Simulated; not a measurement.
A run. Input:

Input:
```yaml
crystal:
  lattice:
    - [0.0, 3.1740471331, 3.1740471331]
    - [3.1740471331, 0.0, 3.1740471331]
    - [3.1740471331, 3.1740471331, 0.0]
  atoms:
    - { symbol: Ag, position: [0.0, 0.0, 0.0] }
    - { symbol: I, position: [0.25, 0.25, 0.25] }
kpoints:
  mp_grid: { grid: [8, 8, 8] }
hamiltonian:
  xc: lda
  pseudopotentials: { paw: { folder: ./paw }, kind: paw }
scf:
  occupations: { method: fixed }
phonons:
  method: dfpt
  response_accuracy: low
  eigenvectors: true
  rigid_motions: translations
  dielectric: true
  raman: true
```

Output (shortened):

```
Pseudopotential: Ag, paw, valence charge 19
Pseudopotential: I, paw, valence charge 17
Functional definition: SPW92
Crystal: 2 atoms, lattice volume = 63.954 Å³
Basis set: ecut = 420 eV, 1243 PW (Γ), exchange–correlation on 64×64×64 points (8 copies of the dense FFT grid, shifted against one another)
Bands: 22, of which v1, the nominal top of the filled ones, is band 18 counted from 1 (17 counted from 0)
Symmetry: 24 space group operations
k-points: 95 of 512 (irreducible under 4 space group operations, time reversal used)
SCF iter   1: F=—  HF=-14815.125101 eV  |F-HF|=—  |Δ(HF+E_count)|=         —  Δρ=4.38e-2  dr2=2.05e0  ethr=3.10e-3  ⟨swp⟩=4.8  Hψ=8066  notcnv=0  defer=172
preconditioner: auto → none
SCF iter   2: F=—  HF=-14814.587931 eV  |F-HF|=—  |Δ(HF+E_count)|=   5.37e-1  Δρ=3.04e-2  dr2=6.12e-1  ethr=3.10e-3  ⟨swp⟩=3.0  Hψ=5214  notcnv=0  defer=164
SCF iter   3: F=—  HF=-14814.432328 eV  |F-HF|=—  |Δ(HF+E_count)|=   1.56e-1  Δρ=4.22e-3  dr2=1.08e-2  ethr=1.70e-3  ⟨swp⟩=3.0  Hψ=3864  notcnv=0  defer=181
SCF iter   4: F=—  HF=-14814.435893 eV  |F-HF|=—  |Δ(HF+E_count)|=   3.57e-3  Δρ=2.00e-3  dr2=1.80e-3  ethr=3.00e-5  ⟨swp⟩=3.0  Hψ=3285  notcnv=0  defer=186
SCF iter   5: F=—  HF=-14814.437716 eV  |F-HF|=—  |Δ(HF+E_count)|=   1.82e-3  Δρ=2.98e-4  dr2=5.52e-5  ethr=5.00e-6  ⟨swp⟩=2.1  Hψ=3909  notcnv=0  defer=185
SCF iter   6: F=—  HF=-14814.437736 eV  |F-HF|=—  |Δ(HF+E_count)|=   1.97e-5  Δρ=3.96e-5  dr2=1.82e-6  ethr=1.53e-7  ⟨swp⟩=2.0  Hψ=2945  notcnv=0  defer=184
SCF iter   7: F=—  HF=-14814.437743 eV  |F-HF|=—  |Δ(HF+E_count)|=   7.64e-6  Δρ=1.21e-5  dr2=1.47e-7  ethr=5.05e-9  ⟨swp⟩=2.5  Hψ=3253  notcnv=0  defer=184
SCF iter   8: F=—  HF=-14814.437743 eV  |F-HF|=—  |Δ(HF+E_count)|=   5.66e-8  Δρ=1.35e-6  dr2=1.20e-9  ethr=4.09e-10  ⟨swp⟩=2.0  Hψ=2823  notcnv=0  defer=184
SCF iter  10: F=-14814.437743 eV  HF=-14814.437743 eV  |F-HF|=0.00e0  |Δ(HF+E_count)|=  5.64e-11  Δρ=4.40e-8  dr2=1.24e-12  ethr=1.00e-12  ⟨swp⟩=7.0  Hψ=9483  notcnv=0
SCF 1 converged in 10 iterations: F = -14814.437743 eV  dr2 = 1.24e-12
DFPT response loops at Γ: preconditioner auto → none (the input reference at scf.mixing.eps_inf says where Resta's filter doesn't serve); β = 0.50 …
── the response to a field inside a basis, on 10×10×10 k-points: an SCF that follows is theirs, and a resumed run solves both again ──
Crystal: 2 atoms, lattice volume = 63.954 Å³
Bands: 19, of which v1, the nominal top of the filled ones, is band 18 counted from 1 (17 counted from 0)
k-points: 110
SCF iter   1: F=—  HF=-14814.429015 eV  |F-HF|=—  |Δ(HF+E_count)|=         —  Δρ=1.60e-4  dr2=2.99e-6  ethr=1.00e-1
preconditioner: auto → none
SCF iter   2: F=—  HF=-14814.429016 eV  |F-HF|=—  |Δ(HF+E_count)|=   9.39e-7  Δρ=7.92e-5  dr2=7.94e-7  ethr=8.31e-9
SCF iter   3: F=—  HF=-14814.429017 eV  |F-HF|=—  |Δ(HF+E_count)|=   5.33e-7  Δρ=3.22e-5  dr2=3.69e-7  ethr=2.20e-9
SCF iter   4: F=—  HF=-14814.429017 eV  |F-HF|=—  |Δ(HF+E_count)|=   5.74e-8  Δρ=6.73e-6  dr2=2.02e-8  ethr=1.02e-9
SCF iter   5: F=—  HF=-14814.429017 eV  |F-HF|=—  |Δ(HF+E_count)|=   2.31e-9  Δρ=8.64e-7  dr2=2.25e-10  ethr=5.61e-11
SCF iter   6: F=-14814.429017 eV  HF=-14814.429017 eV  |F-HF|=3.64e-12  |Δ(HF+E_count)|=  2.36e-11  Δρ=7.60e-8  dr2=1.54e-12  ethr=1.00e-12
SCF 1 converged in 6 iterations: F = -14814.429017 eV  dr2 = 1.54e-12
DFPT response loops at Γ: mixed as the last ones told, above
DFPT response loops at Γ: mixed as the last ones told, above
WARN: field response: ε∞ stands inside a basis, on 10×10×10 points …
SCF converged after 10 iterations
Free energy (F): -14814.437743 eV
Harris-Foulkes:  -14814.437743 eV  (|F-HF|=0.00e0)
Internal energy: -14814.437743 eV  (E = F + TS)
E sigma→0 (E₀):  -14814.437743 eV
Fermi energy:    7.562036 eV
--- Per-component energies (eV) ---
  E_band       = -762.558661
  E_kinetic    = 629.229534
  E_local      = -5437.831426  (includes V_loc(G=0)·N_el)
  E_nonlocal   = 161.558818
  E_hartree    = 2516.073010
  E_xc         = -264.716065
  E_vxc        = -311.299330  (∫ρ·V_xc dr)
  E_paw        = -8452.687025  (= ΣΔE_a)
  E_vpaw       = -836.360301  (= ΣTr[D̂ρ^β])
  E_aug_tail   = -0.002064  (compensation charges beyond the density's cutoff)
  E_ewald      = -3967.568524
  E_core_change = 1.505998  (= ΣΔE_core)
  E_smearing   =  0.000000  (= −TS)
  E_closure    = 0.000000  (closes the sum)
  Σ components = -14814.437743   (vs F -14814.437743, Δ=0.00e0)
  [band-id]    e_kinetic+e_local+e_nonlocal+2·e_hartree+e_vxc+e_vpaw+e_augmentation_tail = -762.558750   (vs E_band -762.558661, Δ=-8.89e-5)
--- Band table (eV; the first three rows and the last of 95) ---
  k-point 0: bands = ["-83.1729", "-46.7407", "-46.7407", "-46.7407", "-37.4457", "-37.4457", "-37.4457", "-37.4405", "-37.4405", "-5.7456", "2.8790", "2.8790", "2.8790", "4.1370", "4.1370", "7.5620", "7.5620", "7.5620", "8.6203", "13.1012", "13.1012", "13.1012"]
  k-point 1: bands = ["-83.1729", "-46.7407", "-46.7407", "-46.7407", "-37.4458", "-37.4457", "-37.4457", "-37.4405", "-37.4405", "-5.6968", "2.8453", "2.9090", "2.9090", "4.1321", "4.1321", "6.7557", "7.4328", "7.4328", "9.3223", "12.8738", "13.2923", "13.2923"]
  k-point 2: bands = ["-83.1729", "-46.7408", "-46.7407", "-46.7407", "-37.4459", "-37.4457", "-37.4457", "-37.4405", "-37.4405", "-5.5751", "2.7985", "2.9791", "2.9791", "4.1319", "4.1319", "5.6285", "7.1355", "7.1355", "9.9633", "13.0951", "13.6012", "13.6012"]
  k-point 94: bands = ["-83.1729", "-46.7409", "-46.7408", "-46.7408", "-37.4461", "-37.4458", "-37.4456", "-37.4404", "-37.4403", "-5.2752", "2.9238", "3.1388", "3.4335", "4.0612", "4.3809", "4.5161", "5.0608", "5.6936", "12.3724", "12.5496", "13.7853", "14.3856"]
--- Phonons (Γ-DFPT): 2 representative perturbations + reference, on 95 of 512 k-points (Σ response iterations 5) ---
  ASR residual: 8.045e-4 → 0.000e0 eV/Å²; symmetrization residual: 4.702e-4 eV/Å²
  ASR residual per site (eV/Å²): 8.04e-4 7.53e-4
  Γ frequencies (cm⁻¹): 0.00 0.00 0.00 117.47 117.47 117.47
  ε∞ (high-frequency dielectric tensor):
        5.930402     0.000000     0.000000
        0.000000     5.930402     0.000000
        0.000000     0.000000     5.930402
  ε⁰ (static dielectric tensor: ions relaxed, cell fixed):
        7.262434     0.000000     0.000000
        0.000000     7.262434     0.000000
        0.000000     0.000000     7.262434
  ε⁰ − ε∞ (ionic part):
        1.332032     0.000000     0.000000
        0.000000     1.332032     0.000000
        0.000000     0.000000     1.332032
  softest optical mode at Γ: 117.47 cm⁻¹; the repairs (sum rule, projections) moved no ω² at Γ by more than (3.02 cm⁻¹)²
  Born effective charges Z* (e; rows j = field, columns β = displacement):
    site 0:
         1.18027    0.00000    0.00000
         0.00000    1.18027    0.00000
         0.00000    0.00000    1.18027
    site 1:
        -1.18027    0.00000    0.00000
         0.00000   -1.18027    0.00000
         0.00000    0.00000   -1.18027
  Z* charge neutrality: 1.384e-3 e pre-enforcement
  solved inside a basis spanned on kpoints, on 10×10×10 k-points transformed towards the longest dipole …
  Raman tensors (in the event stream and the table raman_tensors.tsv) …
  optical modes at Γ without the LO–TO term, one row a degenerate level:
      ω (cm⁻¹)  modes    IR ((D/Å)²/amu)  static Raman (Å⁴/amu)  depolarisation
        117.47      3             1.6536               112.6907           0.750
  optical modes at Γ + LO–TO along q̂ = [1.0000, 0.0000, 0.0000]:
      ω (cm⁻¹)  modes    IR ((D/Å)²/amu)  static Raman (Å⁴/amu)  depolarisation
        117.47      2             1.1024                75.1271           0.750
        130.00      1             0.5512                37.0577           0.750
  optical modes at Γ + LO–TO along q̂ = [0.0000, 1.0000, 0.0000]:
      ω (cm⁻¹)  modes    IR ((D/Å)²/amu)  static Raman (Å⁴/amu)  depolarisation
        117.47      2             1.1024                75.1271           0.750
        130.00      1             0.5512                37.0577           0.750
  optical modes at Γ + LO–TO along q̂ = [0.0000, 0.0000, 1.0000]:
      ω (cm⁻¹)  modes    IR ((D/Å)²/amu)  static Raman (Å⁴/amu)  depolarisation
        117.47      2             1.1024                75.1271           0.750
        130.00      1             0.5512                37.0577           0.750
```

Cost: about 15 core-minutes (a rough figure) on shared cores.

Space group F-43m (zinc blende). The cell was relaxed with LDA under the symmetry of its start. The run is not spin-polarised. Spin–orbit coupling is left out wherever it is not named.

Potentials: the earlier of the program's two PAW sets. The files were generated under PBE; for other functionals the program regenerates the frozen cores, and for LDA and PBEsol the local potential too.

The program is a plane-wave DFT code.
